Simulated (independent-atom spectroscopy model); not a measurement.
X-ray fluorescence of Th₂CuP₃O₁₂

Material: Th₂CuP₃O₁₂, density 5.283 g/cm³ (from a DFT-relaxed cell). Calculated with the Sherman equation for a thick sample under monochromatic light: primary fluorescence only, ideal detector. Only a fixed set of main lines is modelled (Kα, Kβ; from Sc Lℓ, Lη, Lα, Lβ1-4,6,15, Lγ1-3; from Gd Mα and Mβ, which are rough), and Siegbahn partners within 80 eV are merged at their weighted mean. Lines under 1 keV or 0.3 % are left out.

Input settings:

```yaml
task: "xrf"
elements: ["Th", "Cu", "P", "O"]
counts: [2, 1, 3, 12]
density: 5.283   # g/cm^3
photon_energy: 17.479   # keV
incidence_angle: 60   # deg
take_off_angle: 40   # deg
```

Conditions: 17.479 keV photons, incidence 60°, take-off 40° from the surface.

```
energy (keV)  assignment  relative intensity  depth (μm)
       2.996    Th Mα1,2                 2.7         1.8
       3.147       Th Mβ                 1.2         2.0
       8.041    Cu Kα1,2                 6.5         5.4
       8.905    Cu Kβ1,3                 1.1         6.6
      11.118       Th Lℓ                 5.2         9.0
      12.809      Th Lα2                11.2          11
      12.968      Th Lα1               100.0          11
      14.970      Th Lβ6                 2.1          14
      15.619   Th Lβ2,15                29.3          15
```

The depth is the 1/e sampling depth of each line in this geometry.

No peak is listed for P, O: its lines are not excited, lie outside the range or fall under the cut.
